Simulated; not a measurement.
Ba (fcc, Cu type)

```yaml
crystal:
  lattice:
    - [0.00000, 3.07769, 3.07769]
    - [3.07769, 0.00000, 3.07769]
    - [3.07769, 3.07769, 0.00000]
  atoms:
    - { symbol: Ba, position: [0.00000, 0.00000, 0.00000] }
```

The slice is a {100} plane (indices of the conventional cell) through the point (0.000, 0.000, 0.000) (fractional), spanned by u = [100] and v = [0 1 -1] in vectors of this cell: u (4.35 Å) and v (4.35 Å, at 90° to u). It covers one period; positions are fractions (u, v).

Level of theory: PBEsol (plane waves to 420 eV, PAW, scalar-relativistic). k mesh 13×13×13. Near the nuclei the fields are pseudised (PAW); where an atom keeps semicore shells as valence, they peak there. Ba was relaxed with its symmetry unable to fall. This structure of Ba comes from the Materials Project and wasn't matched to a measured cell, so whether it has been observed is unchecked; the measured ambient cells at hand have space group No. 229.

**Question.** What is the valence density on the shortest Ba–Ba line in this plane (4.35 Å), at its midpoint?

**Answer.** 0.04 e/Å³.

**Question.** What is the ELF at the midpoint of the shortest Ba–Ba line in this plane (4.35 Å)?

**Answer.** 0.14.

**Question.** Predict the map of the electron localisation function (ELF) on the slice.

**Answer.** 
```
|xxxxxx@@@@%%==              ==%%@@@@xxxx|
|xxxx%%@@@@##--      ..      --##@@@@%%xx|
|%%@@@@@@@@**::    ......    ::**@@@@@@@@|
|@@@@@@@@**--      ..::..      --**@@@@@@|
|%%%%##**--..    ..::--::..    ..--**##%%|
|++==--::      ..::======::..      ::--==|
|..          ..::==++++++==::..          |
|          ..::==++******++==::..        |
|      ....::==++**********++==::....    |
|    ....::--==++**********++==--::....  |
|      ....::==++**********++==::....    |
|          ..::==++******++==::..        |
|..          ..::==++++++==::..          |
|++==--::      ..::======::..      ::--==|
|%%%%##**--..    ..::--::..    ..--**##%%|
|@@@@@@@@**--      ..::..      --**@@@@@@|
|%%@@@@@@@@**::    ......    ::**@@@@@@@@|
|xxxx%%@@@@##--      ..      --##@@@@%%xx|
|xxxxxx@@@@%%==              ==%%@@@@xxxx|
|xxxxxx%%@@%%++..          ..++%%@@%%xxxx|
```
Scale: ten equal steps from 0.10 (start of ' ') to 0.87 (end of '@'), in the order ' .:-=+*#%@'. Values: electron localisation function (ELF). The map has 20 points along u (two characters each, u = 0 at the left) and 20 along v (v = 0 in the bottom row). Points within 0.5 Å of a nucleus are blanked (x), as the pseudised field means little there.
